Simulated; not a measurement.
According to DFT-PBEsol with PAW potentials, Ba$_{2}$ZnN$_{2}$ in the tetragonal phase (I4/mmm; Ba on 4e, Zn on 2a, N on 4e) relaxes to a = 4.124 Å, c = 12.795 Å. Zn has 2 nearest neighbours from 1.82 Å (linear). Its formation energy from the elements is -0.53 eV/atom, with no fitted shifts.

It is gapped at this level: 0.42 eV (smallest direct gap 0.43 eV). The valence maximum lies at Γ and the conduction minimum at X (2 equivalent valleys). HSE06 on the same cell gives 1.20 eV. Gap from PBEsol with spin–orbit coupling: 0.36 eV. The electron mass is 0.43, 2.2, 2.4 mₑ (principal values).

An equation-of-state fit gives a bulk modulus of 57.5 GPa. Perturbation theory gives ε∞ = 6.03 (xx = yy), 10.8 (zz). Born charges are Ba +3.03, Zn +0.63, N -3.34 e. Bader charges are Ba +1.31, Zn +0.49, N -1.55 e.

The workflow started from a Materials Project entry (that database holds measured and hypothetical structures alike); the Crystallography Open Database files this formula in space group No. 139, but the cells were not matched. Whether it is the stable phase at ambient conditions was not checked. Symmetry was held in the PBEsol relaxation; its stability against distortions is not shown here. The references are the lowest solids computed at this level, not always the standard phases (solids in place of the gases). Scalar-relativistic: spin–orbit coupling is off unless named, which matters more the heavier the elements.

Potentials: the later of the program's two PAW sets.
